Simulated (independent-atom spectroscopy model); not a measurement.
**KNaGdTaO₅: electron-excited X-ray lines**

Material: KNaGdTaO₅, density 6.058 g/cm³ (from a DFT-relaxed cell). Calculated thin-foil intensities (RBEB ionisation, xraylib yields and rates) for an ideal detector. Only a fixed set of main lines is modelled (Kα, Kβ; from Sc Lℓ, Lη, Lα, Lβ1-4,6,15, Lγ1-3; from Gd Mα and Mβ, which are rough), and Siegbahn partners within 80 eV are merged at their weighted mean. Lines under 0.5 % are left out.

Conditions: 60 keV beam, spectrum up to 20 keV.

Peaks as energy (keV) (assignment, relative intensity): 0.525 (O Kα1,2, 100.0), 1.041 (Na Kα1,2, 26.7), 1.185 (Gd Mα1,2, 20.3), 1.217 (Gd Mβ, 8.1), 1.709 (Ta Mα1,2, 62.4), 1.766 (Ta Mβ, 19.5), 3.313 (K Kα1,2, 33.4), 3.590 (K Kβ1,3, 3.9), 5.362 (Gd Lℓ, 1.1), 6.054 (Gd Lα1,2, 27.6), 6.687 (Gd Lβ4, 2.3), 6.713 (Gd Lβ1, 12.1), 6.832 (Gd Lβ3, 3.3), 7.102 (Gd Lβ2,15, 4.7), 7.173 (Ta Lℓ, 1.2), 7.790 (Gd Lγ1, 2.1), 8.098 (Gd Lγ2,3, 1.4), 8.140 (Ta Lα1,2, 25.7), 9.213 (Ta Lβ4, 1.9), 9.343 (Ta Lβ1, 10.4), 9.488 (Ta Lβ3, 2.5), 9.651 (Ta Lβ2,15, 4.5), 10.895 (Ta Lγ1, 1.9), 11.251 (Ta Lγ2,3, 1.1).

Question: How do the shares of the listed intensity compare with the atomic fractions?

Answer: Ta: 34.7 % of the intensity, 11.1 % of the atoms; O: 26.4 % of the intensity, 55.6 % of the atoms; Gd: 22.0 % of the intensity, 11.1 % of the atoms; K: 9.9 % of the intensity, 11.1 % of the atoms; Na: 7.0 % of the intensity, 11.1 % of the atoms. Ionisation cross sections and fluorescence yields differ from line to line.
